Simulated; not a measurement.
LiTaO3:
Space group R3c, hexagonal axes (No. 161); a = b = 5.1395 Å, c = 13.7825 Å, α = β = 90.00°, γ = 120.00°

```
atom  site  symmetry       x       y       z
----  ----  --------  ------  ------  ------
Li      6a        3.  0.0000  0.0000  0.2173
Ta      6a        3.  0.0000  0.0000  0.4999
O      18b         1  0.0100  0.3826  0.2639
```
(The calculation used a cell of 10 atoms; values per cell refer to that cell.)

This is the HSE06-relaxed structure.

### Question
All from the unnamed program at the HSE06 level (PAW), unless another level is named. Estimate the Bader charges.

### Answer
Li +0.90, Ta +3.105, O -1.34 e.

The cell was relaxed with HSE06 under the symmetry of its start. No spin polarisation was allowed. Scalar-relativistic: spin–orbit coupling is off unless named, which matters more the heavier the elements.

Potentials: the later of the program's two PAW sets.
